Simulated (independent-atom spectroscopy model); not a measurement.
# Sr₃Al₂As₄: ion backscattering

Material: Sr₃Al₂As₄, density 4.209 g/cm³ (from a DFT-relaxed cell). Simulated ion backscattering from a thin film (Rutherford cross sections with L'Ecuyer screening, mean atomic weights, no energy loss or resonances); ideal resolution, and atoms about as light as the ion give no peak.

Conditions: 0.1 MeV ¹H ions, scattering angle 160°.

```tsv
energy (keV)	assignment	relative intensity	kinematic factor	cross section (b/sr)
86.5	Al	8.0	0.8651	22.9
94.9	As	100.0	0.9492	142
95.6	Sr	98.3	0.9564	186
```
